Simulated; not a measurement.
**Question.** Formation energy from PBE minus that from r²SCAN (eV/atom), each on its own relaxed cell (plane waves, PAW; no spin–orbit coupling, no Hubbard U), over 434 phases of the class «intermetallics»: what sign and size do you expect?

**Answer.** Mean 0.04 eV/atom, median 0.04 eV/atom, mean absolute 0.05 eV/atom; eight in ten lie between -0.01 and 0.10 eV/atom, and 80 % are above zero.

Some cases that may be named, with their rank among the 434 from the lowest: AlNi3, Cu3Au type -0.01 eV/atom (rank 64); CuAu, L1₀ or tetragonal B2 0.00 eV/atom (rank 105); TiAl3, I4/mmm (Ti on 2a, Al on 2b, Al on 4d) 0.04 eV/atom (rank 230); ScAl3, Cu3Au type 0.04 eV/atom (rank 238); InPd, CsCl type 0.08 eV/atom (rank 368); Al2Pt, fluorite or antifluorite type 0.09 eV/atom (rank 371).

The phases are those computed here (of each formula those with measured values and the lowest at some level), not a balanced benchmark, and neither functional is the truth. Pairs that end in unlike spin orders or unlike minima (c/a over 6 % apart, 30 % for weakly bound crystals), magnets with 4f shells, solids of gases and phases set aside for tests are left out.

38 of the phases carry moments, in the orders computed and without U. 3 hold 4f electrons in the valence, where a lower state may exist. 2 relaxed far from the usual cell at some level.

Spin orders computed, not proven ground states: AlNi3, Cu3Au type with PBE ferromagnetic; AlNi3, Cu3Au type with r²SCAN ferromagnetic. Relaxed far from the usual cell of the phase: CuAu, L1₀ or tetragonal B2 with r²SCAN. All cells were relaxed under the symmetry of their starts (and spin orders); stability against distortions was not tested throughout. Named crystals with no word on spin ran without spin polarisation. Scalar-relativistic: spin–orbit coupling is off unless named, which matters more the heavier the elements.

Potentials: the later of the program's two PAW sets.

The program is a plane-wave DFT code.

Formation energies count from the lowest solids of the elements computed at the same level, not from gases.
